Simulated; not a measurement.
PbF2 (fluorite, Fm-3m) at seven volumes, plane-wave PAW r²SCAN, scaled uniformly. One row is withheld.

```
V (Å³/atom)  P (GPa)  gap on the k-mesh (eV)
-----------  -------  ----------------------
15.746          9.09                    4.87
16.265          5.52                    4.90
16.784             ?                       ?
17.303         -0.01                    4.93
17.822         -2.14                    4.94
18.341         -3.93                    4.94
18.860         -5.43                    4.94
```

### Question
Fit the shown pressures and predict the withheld one.

### Answer
P = (3/2)B₀(x^(7/2) − x^(5/2))[1 + (3/4)(B′ − 4)(x − 1)] with x = (V₀/V)^(2/3). Least squares on the six rows gives V₀ = 17.300 Å³/atom, B₀ = 77.2 GPa, B′ = 4.74. At V = 16.784, x = 1.0204 and P = 2.51 GPa. The run itself gave 2.52 GPa.

### Question
Do the same for the gap.

### Answer
A parabola in y = ln(V/V₀) gives E_g = 4.93 + (0.4)y + (-3)y² eV; at y = -0.0303 that is 4.92 eV. The run gave 4.92 eV.

The cell was relaxed with r²SCAN under the symmetry of its start; phonons on a q-mesh show no instability. Scalar-relativistic: spin–orbit coupling is off unless named, which matters more the heavier the elements.

Potentials: the later of the program's two PAW sets.
